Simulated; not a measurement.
Relaxed ZrN (rock salt):

```yaml
crystal:
  lattice:
    - [0.00000, 2.29761, 2.29761]
    - [2.29761, 0.00000, 2.29761]
    - [2.29761, 2.29761, 0.00000]
  atoms:
    - { symbol: N, position: [0.00000, 0.00000, 0.00000] }
    - { symbol: Zr, position: [0.50000, 0.50000, 0.50000] }
```

All values below come from PBE (plane waves to 420 eV, PAW, scalar-relativistic). k mesh 14×14×14 (Γ-centred), Fermi-Dirac smearing 0.05 eV. With partly filled bands, energies and forces of such displacements shift with the k mesh and the smearing. The PAW data are the program's earlier set. ZrN is run without spin polarisation. ZrN was relaxed with its symmetry unable to fall.

One atom of the cell was then moved (with its periodic images), all else fixed, and the forces (eV/Å) came out as:

```tsv
atom	Fx	Fy	Fz
N1	5.128	0.000	0.000
Zr2	-5.128	0.000	0.000
```

With two atoms only their relative shift counts; take Zr2 as fixed.

### Question
Which atom was moved, and by which vector (Å)?

### Answer
N1, by (-0.41, 0.00, 0.00), 0.41 Å in all.

(A displaced cell: forces are minus the slopes of the energy, force constants its curvatures, and phonons follow from these.)
